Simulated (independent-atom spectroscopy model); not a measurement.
Simulated without chemical shifts from Dirac-Slater cross sections, dipole angular factors and TPP-2M paths; analyser transmission is flat. The TPP-2M gap parameter is set to 0, which shortens the paths if the solid is an insulator. Listed are full shells bound by more than 14 eV, with kinetic energy above 150 eV and area above 1 % of the strongest (a doublet is listed only if both partners pass the cuts on binding and kinetic energy, and then whole if its stronger partner passes 1 %); Auger lines and the 2s levels of N, O and F are left out, and shallow levels are bands in real solids. Conditions: photon energy 1486.7 eV, 90° between source and analyser; density 7.141 g/cm³.

Q: Which composition gives this spectrum?

```
binding energy (eV)  relative intensity
               14.2                50.0
               15.9                39.5
               27.0                 2.6
               29.9                 9.3
               38.0                 4.3
               64.2                 4.7
               69.0                19.7
               70.0                13.6
              182.0                40.3
              189.0                20.8
              211.5               100.0
              220.0                68.2
              257.0                19.3
              380.7                52.5
              401.6                20.4
              438.2                21.2
              538.0                18.2
```

In this model the signal per atom, relative to the largest, is 1.00 for the peak at 211.5, 0.403 for the peak at 182.0, 0.204 for the peak at 401.6.

A. HfBrN
B. Hf₂Br₂N
C. Hf₂Br₃N
D. Hf₂BrN

A: A. Assignments: 14.2 Hf 4f7/2, 15.9 Hf 4f5/2, 27.0 Br 4s, 29.9 Hf 5p3/2, 38.0 Hf 5p1/2, 64.2 Hf 5s, 69.0 Br 3d5/2, 70.0 Br 3d3/2, 182.0 Br 3p3/2, 189.0 Br 3p1/2, 211.5 Hf 4d5/2, 220.0 Hf 4d3/2, 257.0 Br 3s, 380.7 Hf 4p3/2, 401.6 N 1s, 438.2 Hf 4p1/2, 538.0 Hf 4s. Intensity over signal per atom gives Hf 100.0/1.00 ≈ 100, Br 40.3/0.403 ≈ 100, N 20.4/0.204 ≈ 100, in the ratio 1 : 1 : 1.
